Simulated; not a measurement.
Input file for the program:

Input:
```yaml
crystal:
  lattice:
    - [2.7764035384, 0.0, 0.0]
    - [-1.3882017692, 2.4044359954, 0.0]
    - [0.0, 0.0, 8.9555159261]
  atoms:
    - { symbol: Re, position: [0.0, 0.0, 0.0] }
    - { symbol: Re, position: [0.0, 0.0, 0.5] }
    - { symbol: Re, position: [0.3333333333, 0.6666666667, 0.25] }
    - { symbol: Re, position: [0.6666666667, 0.3333333333, 0.75] }
kpoints:
  mp_grid: { grid: [17, 17, 5] }
basis: { xc_grid: 2 }
hamiltonian:
  xc: pbe
  pseudopotentials: { paw: { folder: ./paw }, kind: paw }
scf:
  occupations: { method: gaussian, width: 0.1 }
relax:
  f_tol: 0.01
  max_steps: 60
  cell: { stress_tol: 0.015 }
output: { eigenvalues: true }
```

Output (shortened):

```
Pseudopotential: Re, paw, valence charge 15
Functional definition: PBE
Crystal: 4 atoms, lattice volume = 59.784 Å³
Basis set: ecut = 420 eV, 1169 PW (Γ), exchange–correlation on 40×40×120 points (8 copies of the dense FFT grid, shifted against one another)
Bands: 36, of which v1, the nominal top of the filled ones, is band 30 counted from 1 (29 counted from 0)
Symmetry: 24 space group operations
Space group: P63/mmc (ITA 194), of the structure as read, at distance tolerance 3.9e-5 Å
k-points: 99 of 1445
SCF iter   1: F=—  HF=-43477.974295 eV  |F-HF|=—  |Δ(HF+E_count)|=         —  Δρ=6.10e-2  dr2=2.08e0  ethr=3.10e-3  ⟨swp⟩=4.9  Hψ=11521  notcnv=0
preconditioner: auto → Kerker (q_TF=auto, 2.730 Å⁻¹)
SCF iter   2: F=—  HF=-43477.432544 eV  |F-HF|=—  |Δ(HF+E_count)|=   5.42e-1  Δρ=3.50e-2  dr2=6.55e-1  ethr=3.10e-3  ⟨swp⟩=2.0  Hψ=4848  notcnv=0  defer=110
SCF iter   3: F=—  HF=-43477.207009 eV  |F-HF|=—  |Δ(HF+E_count)|=   2.26e-1  Δρ=3.58e-3  dr2=3.01e-3  ethr=1.09e-3  ⟨swp⟩=3.0  Hψ=6780  notcnv=0  defer=110
SCF iter   4: F=—  HF=-43477.208098 eV  |F-HF|=—  |Δ(HF+E_count)|=   1.09e-3  Δρ=5.58e-4  dr2=1.46e-4  ethr=5.02e-6  ⟨swp⟩=2.1  Hψ=6526  notcnv=0  defer=109
SCF iter   5: F=—  HF=-43477.208074 eV  |F-HF|=—  |Δ(HF+E_count)|=   2.31e-5  Δρ=8.60e-5  dr2=2.67e-6  ethr=2.43e-7  ⟨swp⟩=2.3  Hψ=5222  notcnv=0  defer=109
SCF iter   6: F=—  HF=-43477.208076 eV  |F-HF|=—  |Δ(HF+E_count)|=   1.19e-6  Δρ=1.32e-5  dr2=6.53e-8  ethr=1.67e-10  ⟨swp⟩=7.9  Hψ=15131  notcnv=0
SCF iter   7: F=-43477.208076 eV  HF=-43477.208076 eV  |F-HF|=1.43e-9  |Δ(HF+E_count)|=   1.40e-9  Δρ=1.90e-6  dr2=2.50e-9  ethr=1.09e-10  ⟨swp⟩=1.7  Hψ=10807  notcnv=0
SCF 1 converged in 7 iterations: F = -43477.208076 eV  dr2 = 2.50e-9
relax step   1: F+E_penalty+E_count = -43477.20807563 eV  Δ(F+E_penalty+E_count) = +0.000e0 eV  max|allowed force component| = 3.701e-17 eV/Å  Δτ_max = 0.0000 Å  P = -0.139 GPa  Ω = 59.784 Å³  (7 SCF iters, dr2 threshold 1.00e-7 eV, accepted)
Crystal: 4 atoms, lattice volume = 59.697 Å³
iter 1 solved again at ethr=1.33e-8 eV; its pass at ethr=3.10e-3 eV (dr2=8.00e-6 eV) is discarded
SCF iter   1: F=—  HF=-43477.208041 eV  |F-HF|=—  |Δ(HF+E_count)|=         —  Δρ=1.83e-4  dr2=1.49e-5  ethr=1.33e-8  ⟨swp⟩=3.0  Hψ=16873  notcnv=0
preconditioner: auto → Kerker (q_TF=auto, 2.731 Å⁻¹)
SCF iter   2: F=—  HF=-43477.208037 eV  |F-HF|=—  |Δ(HF+E_count)|=   4.37e-6  Δρ=1.04e-4  dr2=5.08e-6  ethr=1.33e-8  ⟨swp⟩=1.2  Hψ=3624  notcnv=0
iter 3 did not close the SCF: its close was put off for the readings that it lacked (scf_convergence_deferred on its scf_iter line)
SCF iter   3: F=-43477.208035 eV  HF=-43477.208035 eV  |F-HF|=8.03e-9  |Δ(HF+E_count)|=   1.56e-6  Δρ=1.25e-5  dr2=4.84e-8  ethr=8.47e-9  ⟨swp⟩=2.2  Hψ=4870  notcnv=0
iter 4 did not close the SCF: its close was put off for the readings that it lacked (scf_convergence_deferred on its scf_iter line)
SCF iter   4: F=-43477.208035 eV  HF=-43477.208035 eV  |F-HF|=2.18e-11  |Δ(HF+E_count)|=   3.51e-9  Δρ=1.55e-6  dr2=6.83e-10  ethr=8.06e-11  ⟨swp⟩=2.4  Hψ=5995  notcnv=0
iter 5 did not close the SCF: its close was put off for the readings that it lacked (scf_convergence_deferred on its scf_iter line)
SCF iter   5: F=-43477.208035 eV  HF=-43477.208035 eV  |F-HF|=7.28e-12  |Δ(HF+E_count)|=  8.00e-11  Δρ=2.68e-7  dr2=2.01e-11  ethr=1.14e-12  ⟨swp⟩=2.8  Hψ=6605  notcnv=0
SCF iter   6: F=-43477.208035 eV  HF=-43477.208035 eV  |F-HF|=7.28e-12  |Δ(HF+E_count)|=  1.46e-11  Δρ=4.32e-8  dr2=7.06e-13  ethr=1.00e-12  ⟨swp⟩=1.0  Hψ=7572  notcnv=0
SCF 2 converged in 6 iterations: F = -43477.208035 eV  dr2 = 7.06e-13
relax step   2: F+E_penalty+E_count = -43477.20803523 eV  Δ(F+E_penalty+E_count) = +4.039e-5 eV  max|allowed force component| = 1.133e-16 eV/Å  Δτ_max = 0.0000 Å  P = +0.393 GPa  Ω = 59.697 Å³  energy of the carried Pulay correction = +5.111e-5 eV  (6 SCF …
Crystal: 4 atoms, lattice volume = 59.761 Å³
iter 1 solved again at ethr=5.84e-9 eV; its pass at ethr=3.10e-3 eV (dr2=3.50e-6 eV) is discarded
SCF iter   1: F=—  HF=-43477.208112 eV  |F-HF|=—  |Δ(HF+E_count)|=         —  Δρ=1.21e-4  dr2=6.50e-6  ethr=5.84e-9  ⟨swp⟩=3.0  Hψ=16885  notcnv=0
preconditioner: auto → Kerker (q_TF=auto, 2.730 Å⁻¹)
SCF iter   2: F=—  HF=-43477.208109 eV  |F-HF|=—  |Δ(HF+E_count)|=   2.63e-6  Δρ=6.94e-5  dr2=2.22e-6  ethr=5.84e-9  ⟨swp⟩=1.2  Hψ=3623  notcnv=0
SCF iter   3: F=—  HF=-43477.208109 eV  |F-HF|=—  |Δ(HF+E_count)|=   6.52e-7  Δρ=8.32e-6  dr2=2.14e-8  ethr=3.71e-9  ⟨swp⟩=2.2  Hψ=4829  notcnv=0
SCF iter   4: F=—  HF=-43477.208109 eV  |F-HF|=—  |Δ(HF+E_count)|=   1.36e-9  Δρ=1.08e-6  dr2=3.43e-10  ethr=3.57e-11  ⟨swp⟩=2.4  Hψ=5985  notcnv=0
SCF iter   5: F=—  HF=-43477.208109 eV  |F-HF|=—  |Δ(HF+E_count)|=  7.28e-12  Δρ=1.80e-7  dr2=9.70e-12  ethr=1.00e-12  ⟨swp⟩=2.0  Hψ=5634  notcnv=0
SCF iter   6: F=-43477.208109 eV  HF=-43477.208109 eV  |F-HF|=2.91e-11  |Δ(HF+E_count)|=  3.64e-11  Δρ=3.19e-8  dr2=3.96e-13  ethr=1.00e-12  ⟨swp⟩=4.9  Hψ=12999  notcnv=0
SCF 3 converged in 6 iterations: F = -43477.208109 eV  dr2 = 3.96e-13
relax step   3: F+E_penalty+E_count = -43477.20810875 eV  Δ(F+E_penalty+E_count) = -3.313e-5 eV  max|allowed force component| = 5.089e-17 eV/Å  Δτ_max = 0.0000 Å  P = +0.002 GPa  Ω = 59.761 Å³  energy of the carried Pulay correction = +1.353e-5 eV  (6 SCF iters, accepted)
Crystal: 4 atoms, lattice volume = 59.761 Å³
iter 1 solved again at ethr=1.26e-8 eV; its pass at ethr=3.10e-3 eV (dr2=7.57e-6 eV) is discarded
SCF iter   1: F=—  HF=-43477.208091 eV  |F-HF|=—  |Δ(HF+E_count)|=         —  Δρ=1.73e-6  dr2=3.12e-10  ethr=1.26e-8  ⟨swp⟩=4.1  Hψ=22352  notcnv=0
preconditioner: auto → Kerker (q_TF=auto, 2.730 Å⁻¹)
SCF iter   2: F=—  HF=-43477.208092 eV  |F-HF|=—  |Δ(HF+E_count)|=   1.06e-6  Δρ=8.74e-7  dr2=8.47e-11  ethr=1.00e-12  ⟨swp⟩=2.9  Hψ=7573  notcnv=0
SCF iter   3: F=—  HF=-43477.208092 eV  |F-HF|=—  |Δ(HF+E_count)|=  7.28e-12  Δρ=2.93e-7  dr2=8.00e-12  ethr=1.00e-12  ⟨swp⟩=1.0  Hψ=3564  notcnv=0
iter 4 did not close the SCF: its close was put off for the readings that it lacked (scf_convergence_deferred on its scf_iter line)
SCF iter   4: F=-43477.208092 eV  HF=-43477.208092 eV  |F-HF|=1.46e-11  |Δ(HF+E_count)|=  1.46e-11  Δρ=2.76e-8  dr2=1.34e-13  ethr=1.00e-12  ⟨swp⟩=1.0  Hψ=3564  notcnv=0
iter 5 did not close the SCF: its close was put off for the readings that it lacked (scf_convergence_deferred on its scf_iter line)
SCF iter   5: F=-43477.208092 eV  HF=-43477.208092 eV  |F-HF|=1.46e-11  |Δ(HF+E_count)|=    0.00e0  Δρ=3.26e-9  dr2=4.84e-15  ethr=1.00e-12  ⟨swp⟩=1.0  Hψ=3564  notcnv=0
iter 6 did not close the SCF: its close was put off for the readings that it lacked (scf_convergence_deferred on its scf_iter line)
SCF iter   6: F=-43477.208092 eV  HF=-43477.208092 eV  |F-HF|=0.00e0  |Δ(HF+E_count)|=    0.00e0  Δρ=1.17e-9  dr2=8.30e-16  ethr=1.00e-12  ⟨swp⟩=1.0  Hψ=3564  notcnv=0
iter 7 did not close the SCF: its close was put off for the readings that it lacked (scf_convergence_deferred on its scf_iter line)
SCF iter   7: F=-43477.208092 eV  HF=-43477.208092 eV  |F-HF|=0.00e0  |Δ(HF+E_count)|=  7.28e-12  Δρ=5.81e-10  dr2=2.13e-16  ethr=1.00e-12  ⟨swp⟩=1.0  Hψ=3564  notcnv=0
SCF iter   8: F=-43477.208092 eV  HF=-43477.208092 eV  |F-HF|=0.00e0  |Δ(HF+E_count)|=  7.28e-12  Δρ=1.21e-10  dr2=8.38e-18  ethr=1.00e-12  ⟨swp⟩=1.0  Hψ=7525  notcnv=0
SCF 4 converged in 8 iterations: F = -43477.208092 eV  dr2 = 8.38e-18
relax step   4: F+E_penalty+E_count = -43477.20809215 eV  Δ(F+E_penalty+E_count) = +1.660e-5 eV  max|allowed force component| = 4.395e-17 eV/Å  Δτ_max = 0.0000 Å  P = +0.002 GPa  Ω = 59.761 Å³  stress off target by 5.24e-3 GPa  SCF on the basis re-selected at …
basis re-selected at this cell: Δ(F+E_penalty+E_count) = +1.660e-5 eV, ΔP = +0.000 GPa vs the last step
the relaxation is at rest under the 24 symmetry operations that the run kept from its start: a minimum is not shown …
SCF converged after 8 iterations
Stability not checked: this state was not tested for a lower state beside it, because too few of the mixer's solves of this state at the end of the SCF gave a …
Free energy (F): -43477.208092 eV
Harris-Foulkes:  -43477.208092 eV  (|F-HF|=0.00e0)
Internal energy: -43477.195839 eV  (E = F + TS)
E sigma→0 (E₀):  -43477.201966 eV
Entropy (-TS):   -0.012253 eV (-3.063 meV/atom)
Fermi energy:    23.707938 eV
--- Per-component energies (eV) ---
  E_band       = -307.420414
  E_kinetic    = 2089.402668
  E_local      = -3137.448411  (includes V_loc(G=0)·N_el)
  E_nonlocal   = 320.388111
  E_hartree    = 1092.893885
  E_xc         = -1425.695530
  E_vxc        = -1159.680399  (∫ρ·V_xc dr)
  E_paw        = -34818.152193  (= ΣΔE_a)
  E_vpaw       = -605.870352  (= ΣTr[D̂ρ^β])
  E_aug_tail   = 0.000200  (compensation charges beyond the density's cutoff)
  E_ewald      = -7598.584568
  E_smearing   = -0.012253  (= −TS)
  E_closure    =  0.000000  (closes the sum)
  Σ components = -43477.208092   (vs F -43477.208092, Δ=0.00e0)
  [band-id]    e_kinetic+e_local+e_nonlocal+2·e_hartree+e_vxc+e_vpaw+e_augmentation_tail = -307.420414   (vs E_band -307.420414, Δ=1.72e-7)
--- Forces (eV/Å), atoms counted from 1 ---
  atom   1  Re     0.00000000     0.00000000     0.00000000
  atom   2  Re     0.00000000     0.00000000     0.00000000
  atom   3  Re     0.00000000     0.00000000     0.00000000
  atom   4  Re     0.00000000     0.00000000     0.00000000
  max |Σ_I F_I| component: 9.25e-18 eV/Å
--- Stress (GPa, compression-positive) ---
       -0.000165       0.000000       0.000000
        0.000000      -0.000165       0.000000
        0.000000       0.000000       0.005236
  P = ⅓ Tr σ = 0.0016 GPa (0.016 kbar)
--- Band table (eV; the first three rows and the last of 99) ---
  k-point 0: bands = ["-56.2127", "-56.1730", "-56.1297", "-56.0894", "-18.6571", "-18.1272", "-18.0286", "-17.6432", "-17.6432", "-17.5599", "-17.5599", "-17.5594", "-17.5594", "-17.4749", "-17.4749", "-17.4594", "13.8438", "16.1498", "16.2153", "17.1095", …
  k-point 1: bands = ["-56.2101", "-56.1794", "-56.1232", "-56.0921", "-18.6298", "-18.2666", "-17.8854", "-17.6391", "-17.6391", "-17.5856", "-17.5856", "-17.5336", "-17.5336", "-17.4905", "-17.4791", "-17.4791", "13.9627", "15.5087", "16.7139", "17.1134", …
  k-point 2: bands = ["-56.2027", "-56.1915", "-56.1110", "-56.0997", "-18.5500", "-18.4249", "-17.7173", "-17.6273", "-17.6273", "-17.6089", "-17.6089", "-17.5800", "-17.5100", "-17.5100", "-17.4912", "-17.4912", "14.3085", "14.8464", "17.0046", "17.1025", …
  k-point 98: bands = ["-56.0960", "-56.0959", "-56.0517", "-56.0516", "-18.3916", "-18.3852", "-18.3346", "-18.2830", "-18.1784", "-18.1583", "-18.1030", "-18.0640", "-17.8101", "-17.7961", "-17.7548", "-17.7012", "18.7270", "18.7371", "19.2592", "19.3477", …
--- Relaxed structure (3 steps of the walk, 2 accepted, 1 SCFs on fresh bases) ---
  F+E_penalty+E_count = -43477.20809215 eV   max|allowed force component| = 4.395e-17 eV/Å   (the final SCF, on the basis selected at the relaxed cell)
  cell:  # Å, volume = 59.7611 Å³
    - [2.775683532651393, 0.0, 0.0]
    - [-1.3878417663256966, 2.40381245214224, 0.0]
    - [0.0, 0.0, 8.956696826329646]
  atoms:
    - { symbol: Re, position: [0.0, 0.0, 0.0] }
    - { symbol: Re, position: [0.0, 0.0, 0.5] }
    - { symbol: Re, position: [0.33333333333333326, 0.6666666666666666, 0.25] }
    - { symbol: Re, position: [0.6666666666666667, 0.33333333333333326, 0.75] }
```

Cost: about 40 core-seconds (a rough figure) on shared cores.

Space group P6_3/mmc (dhcp (α-La type)). The workflow started from a Materials Project entry (that database holds measured and hypothetical structures alike). Its sites differ from those of the usual phase in this space group: another stacking or structure type. The PBE relaxation kept the symmetry of its start; its stability against distortions is not shown here. No spin polarisation was allowed. Scalar-relativistic: spin–orbit coupling is off unless named, which matters more the heavier the elements.

Potentials: the earlier of the program's two PAW sets.

The program is a plane-wave DFT code.
